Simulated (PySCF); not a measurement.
What different calculations give for HClSe (SMILES Cl[SeH])

| quantity | value | level | conditions |
|---|---|---|---|
| dipole moment | 1.35 D | PBE/def2-TZVPD, PySCF | [1] |
| dipole moment | 1.54 D | ωB97X/def2-TZVPD, PySCF | [1] |
| highest occupied level | -5.93 eV | PBE/def2-TZVPD, PySCF | [1] |
| highest occupied level | -9.46 eV | ωB97X/def2-TZVPD, PySCF | [1] |
| mean static polarisability | 45.8 bohr³ | PBE/def2-TZVPD, PySCF | [1] |
| mean static polarisability | 44.4 bohr³ | ωB97X/def2-TZVPD, PySCF | [1] |
| orbital gap | 2.40 eV | PBE/def2-TZVPD, PySCF | [1] |
| orbital gap | 9.04 eV | ωB97X/def2-TZVPD, PySCF | [1] |

[1] gas phase, geometry B3LYP-D3(BJ)/def2-TZVP.

Each value carries the errors of the level beside it; levels differ from row to row.
